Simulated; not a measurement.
# Energy ranking of MgZrN₃ structures

Method: DFT PBE, scalar-relativistic, plane waves, PAW. Settings: cutoff 420 eV, Γ-centred meshes spaced at most about 0.3 Å⁻¹, and about 0.25 Å⁻¹ or finer for metals (2π included), Gaussian smearing. No spin polarisation.

Energies over the elements count from the elements' standard structures at the same level (N₂ as a molecule), with no fitted energy shifts.

These are static total energies at zero pressure. Larger cells and other orderings weren't all tried, so the list isn't exhaustive. Weakly bound directions are ill-defined at this level, which has no dispersion term (P-3m1), and this can change margins and order among such cells. Kohn–Sham gaps at this level usually fall short of measured ones. A magnetic state wasn't ruled out in cells without spin, among them Amm2.

Invented guesses were relaxed alike, and ends that match in structure were merged. ΔE counts from the first row. Coordination counts N atoms around Mg and Zr (those within 1.25 times the shortest such distance or 1.15 times the sum of covalent radii, 1.27 where that leaves under three; a plus sign parts nearer from farther groups). The ends were matched against large subsets of the Crystallography Open Database and the Materials Project, so a missing match doesn't prove that a structure is unreported.

```
#                           reached from  type and space group  atoms  Å³/atom  coordination  ΔE (meV/atom)  gap on mesh (eV)  in databases
1    a cell proposed by chemical analogy       P-3m1 (No. 164)     10     18.2  Mg 3, Zr 3+3              0              0.17      no match
2  RbSnF3 type (P1), changed on relaxing         Amm2 (No. 38)      5     14.2    Mg 6, Zr 5            160              0.00      no match
3    a cell proposed by chemical analogy         Cmcm (No. 63)     10     12.2  Mg 2+4, Zr 6            170              0.00      no match
```

The lowest: Space group P-3m1 (No. 164), trigonal, a = 3.390 Å, c = 18.336 Å. Mg is surrounded by 3 N at 2.05 Å, 1 N at 2.97 Å and 3 Zr at 3.04 Å; around Zr lie 3 N at 2.06 Å, 3 N at 2.61 Å and 3 Mg at 3.04 Å; around N on its first site lie 3 Zr at 2.06 Å; around N on its second site lie 3 Mg at 2.05 Å and 3 Zr at 2.61 Å; around N on its third site lies 1 N at 1.10 Å. Its energy over the elements is −0.692 eV/atom. Whether it is stable depends on the other phases of the system, which aren't compared here. An observed structure of this formula, if there is one, may be missing.

```cif
data_structure
_symmetry_space_group_name_H-M 'P-3m1'
_symmetry_Int_Tables_number 164
_cell_length_a 3.3896
_cell_length_b 3.3896
_cell_length_c 18.3359
_cell_angle_alpha 90.000
_cell_angle_beta 90.000
_cell_angle_gamma 120.000
_cell_volume 182.44
loop_
_atom_site_label
_atom_site_type_symbol
_atom_site_symmetry_multiplicity
_atom_site_Wyckoff_symbol
_atom_site_fract_x
_atom_site_fract_y
_atom_site_fract_z
_atom_site_occupancy
Mg1 Mg 2 d 0.33333 0.66667 0.27504 1
Zr1 Zr 2 c 0.00000 0.00000 0.85179 1
N1 N 2 d 0.66667 0.33333 0.88697 1
N2 N 2 d 0.33333 0.66667 0.75779 1
N3 N 2 c 0.00000 0.00000 0.46987 1
```

The second: Space group Amm2 (No. 38), orthorhombic, a = 4.193 Å, b = 4.016 Å, c = 8.428 Å. Mg has 6 N at 2.16–2.25 Å and 4 Zr at 3.21 Å; around Zr lie 1 N at 2.02 Å, 4 N at 2.18 Å, 2 N at 2.98 Å and 4 Mg at 3.21 Å; around N on its first site lie 2 Mg at 2.16 Å and 2 Zr at 2.18 Å; N on its second site is surrounded by 1 N at 1.34 Å, 1 Zr at 2.02 Å and 2 Mg at 2.25 Å; 1 more site not described. Counting N atoms around Mg and Zr, the first has Mg 3, Zr 3+3 and the second has Mg 6, Zr 5. The first holds N–N pairs as short as in free N₂ molecules (shortest 1.10 Å); the second holds N–N pairs (shortest 1.34 Å). Cells relaxed within their symmetry can be saddle points.

```cif
data_structure
_symmetry_space_group_name_H-M 'Amm2'
_symmetry_Int_Tables_number 38
_cell_length_a 4.1931
_cell_length_b 4.0158
_cell_length_c 8.4285
_cell_angle_alpha 90.000
_cell_angle_beta 90.000
_cell_angle_gamma 90.000
_cell_volume 141.93
loop_
_atom_site_label
_atom_site_type_symbol
_atom_site_symmetry_multiplicity
_atom_site_Wyckoff_symbol
_atom_site_fract_x
_atom_site_fract_y
_atom_site_fract_z
_atom_site_occupancy
Mg1 Mg 2 a 0.00000 0.50000 0.13505 1
Zr1 Zr 2 b 0.50000 0.50000 0.47135 1
N1 N 2 a 0.00000 0.00000 0.04041 1
N2 N 2 b 0.50000 0.50000 0.23197 1
N3 N 2 b 0.50000 0.50000 0.07274 1
```

Some types were kept out of the candidates beforehand, so the set may lack a known form.
